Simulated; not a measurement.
EuO (rock salt, Fm-3m) under volume change, r²SCAN in a plane-wave PAW code, scaled uniformly.

```tsv
V (Å³/atom)	E − E(relaxed) (meV/atom)	P (GPa)
14.627	50.3	12.17
15.109	21.2	7.38
15.592	5.0	3.44
16.074	0.0	0.00
16.556	4.4	-2.86
17.038	16.8	-5.32
17.520	36.1	-7.41
```

**Question.** What does a third-order Birch–Murnaghan fit give for V₀, B₀ and B′?

**Answer.** V₀ = 16.08 Å³/atom, B₀ = 104 GPa, B′ = 4.5.

Symmetry was held in the r²SCAN relaxation. Magnetic state: ferromagnetic, chosen from 3 collinear starts compared on coarse meshes (ties went to the first, and starts can fall back to one state), not a proven ground state. Textbook magnetic order: ferromagnetic. Caveat: open 4f shells can settle in a state that is not the lowest. Other orbital occupations within this spin state were not tried. No Hubbard U is applied, and EuO comes out here as a metal with no gap, whereas the real compound is a ferromagnetic semiconductor; the fitted values belong to this metallic state. Scalar-relativistic: spin–orbit coupling is off unless named, which matters more the heavier the elements.

Potentials: the later of the program's two PAW sets.
